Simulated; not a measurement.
KHgAs:
```cif
data_As2Hg2K2
_chemical_formula_sum 'K2 Hg2 As2'
_space_group_name_H-M_alt 'P63/mmc'
_space_group_IT_number 194
_space_group_name_Hall '-P 6c 2c'
_cell_length_a 4.61034
_cell_length_b 4.61034
_cell_length_c 10.24583
_cell_angle_alpha 90.000
_cell_angle_beta 90.000
_cell_angle_gamma 120.000
loop_
_atom_site_label
_atom_site_type_symbol
_atom_site_symmetry_multiplicity
_atom_site_Wyckoff_symbol
_atom_site_fract_x
_atom_site_fract_y
_atom_site_fract_z
_atom_site_occupancy
K1 K 2 a 0.00000 0.00000 0.00000 1
Hg1 Hg 2 d 0.66667 0.33333 0.25000 1
As1 As 2 c 0.33333 0.66667 0.25000 1
```

Relaxed at zero pressure with PBE in a plane-wave PAW code.

Task: The volume is lowered by 3 % and shape and atoms relax at that volume. What pressure results, and how do the axes share the change?

Result: 0.7 GPa; a -0.4 %, b -0.4 %, c -2.1 %; the energy rises by 2 meV/atom.

Task: Give the new structure.

Result: 
Space group P6₃/mmc (No. 194); a = 4.590 Å, b = 4.590 Å, c = 10.027 Å, α = 90.00°, β = 90.00°, γ = 120.00°

| atom | site | symmetry | x | y | z |
|---|---|---|---|---|---|
| K | 2a | -3m. | 0.0000 | 0.0000 | 0.0000 |
| Hg | 2d | -6m2 | 0.6667 | 0.3333 | 0.2500 |
| As | 2c | -6m2 | 0.3333 | 0.6667 | 0.2500 |

The phase is kept; no other phase was compared at this pressure.

Space group P6_3/mmc. The workflow started from a Materials Project entry (that database holds measured and hypothetical structures alike); the Crystallography Open Database files this formula in space group No. 194, but the cells were not matched. Its standing as an ambient phase is unchecked. The cell was relaxed with PBE under the symmetry of its start; of distortions, only those at the zone centre were tested. Spin–orbit coupling is left out wherever it is not named.

Potentials: the later of the program's two PAW sets.
